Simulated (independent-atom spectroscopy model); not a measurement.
Line intensities are computed for a thin foil, without absorption or detector efficiency. Only a fixed set of main lines is modelled (Kα, Kβ; from Sc Lℓ, Lη, Lα, Lβ1-4,6,15, Lγ1-3; from Gd Mα and Mβ, which are rough), and Siegbahn partners within 80 eV are merged at their weighted mean. Lines under 0.5 % are left out. Conditions: 80 keV beam, spectrum up to 20 keV.

Question: Every element of the compound shows at least one peak. Which elements are present, and in what ratio?

| energy (keV) | relative intensity |
| --- | --- |
| 1.037 | 1.6 |
| 1.068 | 0.61 |
| 1.188 | 32.8 |
| 1.219 | 13.9 |
| 1.291 | 1.8 |
| 1.293 | 4.3 |
| 1.339 | 1.6 |
| 1.481 | 100.0 |
| 1.482 | 1.4 |
| 1.523 | 0.50 |
| 1.526 | 42.9 |
| 1.542 | 0.51 |
| 1.598 | 5.8 |
| 1.694 | 33.5 |
| 1.752 | 14.4 |
| 1.823 | 2.0 |
| 9.876 | 21.8 |
| 10.980 | 3.1 |
| 11.908 | 53.5 |
| 13.290 | 8.2 |
| 13.375 | 15.4 |
| 13.469 | 0.61 |
| 14.958 | 2.4 |

In this model the signal per atom, relative to the largest, is 0.979 for the peak at 1.188, 0.994 for the peak at 1.481, 1.00 for the peak at 1.694.

Answer: RbGeBr₃. Assignments: 1.037 Ge Lℓ, 1.068 Ge Lη, 1.188 Ge Lα1,2, 1.219 Ge Lβ1, 1.291 Ge Lβ3,4, 1.293 Br Lℓ, 1.339 Br Lη, 1.481 Br Lα1,2, 1.482 Rb Lℓ, 1.523 Br Lβ6, 1.526 Br Lβ1, 1.542 Rb Lη, 1.598 Br Lβ3,4, 1.694 Rb Lα1,2, 1.752 Rb Lβ1, 1.823 Rb Lβ3,4, 9.876 Ge Kα1,2, 10.980 Ge Kβ1,3, 11.908 Br Kα1,2, 13.290 Br Kβ1,3, 13.375 Rb Kα1,2, 13.469 Br Kβ2, 14.958 Rb Kβ1,3. Intensity over signal per atom gives Ge 32.8/0.979 ≈ 34, Br 100.0/0.994 ≈ 100, Rb 33.5/1.00 ≈ 34, in the ratio 1 : 3 : 1.
